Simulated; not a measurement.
Li:
```
CELL_PARAMETERS angstrom
      1.49648     0.86399     7.32781
     -1.49648     0.86399     7.32781
      0.00000    -1.72798     7.32781
ATOMIC_POSITIONS crystal
  Li 0.77776 0.77776 0.77776
  Li 0.22224 0.22224 0.22224
  Li 0.00000 0.00000 0.00000
```

Relaxed with LDA. Special points in fractions of this cell's reciprocal vectors: Γ (0.000, 0.000, 0.000); T (0.500, 0.500, 0.500); H2 (0.824, 0.176, 0.500); H0 (0.500, -0.176, 0.176); L (0.500, 0.000, 0.000); S0 (0.338, -0.338, 0.000); S2 (0.662, 0.000, 0.338); F (0.500, 0.000, 0.500).

Q: List the band energies nearest the Fermi level at these points for DFT-LDA with PAW potentials.

A: In eV from the Fermi level; about four levels below and three above (degenerate sets whole), none deeper than 8.9 eV; points with the same levels are listed once.

```
k               below                  above
--  -----------------  ---------------------
Γ   -3.58 -1.61 -1.61  5.98 5.98 13.22 13.22
T   -3.08 -3.08 -0.05       3.19 10.94 10.94
H2                  –         1.53 1.87 2.23
L               -0.09         0.87 1.06 3.98
S0                  –         1.53 2.01 2.23
F                   –         0.23 0.30 1.24
```

Space group R-3m (9R (Sm type)). The first step of the workflow began from a Materials Project structure, measured or hypothetical; the Crystallography Open Database files this formula in space group No. 166, but the cells were not matched. It is not the phase usual at ambient conditions (space group No. 229). The LDA relaxation kept the symmetry of its start; of distortions, only those at the zone centre were tested.

Potentials: the later of the program's two PAW sets.
